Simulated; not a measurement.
Given:

FeSi:
```
FeSi
1.0
    4.43083     0.00000     0.00000
    0.00000     4.43083     0.00000
    0.00000     0.00000     4.43083
Fe Si
4 4
Direct
  0.13902   0.13902   0.13902
  0.63902   0.36098   0.86098
  0.86098   0.63902   0.36098
  0.36098   0.86098   0.63902
  0.84490   0.84490   0.84490
  0.34490   0.65510   0.15510
  0.15510   0.34490   0.65510
  0.65510   0.15510   0.34490
```
Starting moments (μB, in the order of the atoms Fe Fe Fe Fe Si Si Si Si): 1.2 1.2 1.2 1.2 -0.1 -0.1 -0.1 -0.1.

This is the r²SCAN-relaxed structure.

Question: All from r²SCAN (plane waves, PAW), unless another level is named. Give the electronic character.

Answer: metallic (no gap) in the ferromagnetic state computed here; real FeSi is a narrow-gap semiconductor without magnetic order.

Question: What about the formation energy from the elements (no fitted shifts)?

Answer: -0.27 eV/atom.

Question: And the density of states at the Fermi level?

Answer: 0.54 states/eV per atom (mean over ±0.08 eV).

Space group P2_13. The r²SCAN relaxation kept the symmetry of its start. Magnetic state: ferromagnetic, chosen from 2 collinear starts compared on coarse meshes (ties went to the first, and starts can fall back to one state), not a proven ground state; a non-magnetic start was not among them. Other orbital occupations within this spin state were not tried. For itinerant 3d metals, meta-GGAs of the SCAN family and hybrids are commonly reported to give too large moments. The references are the lowest solids computed at this level, not always the standard phases.

Potentials: the later of the program's two PAW sets.
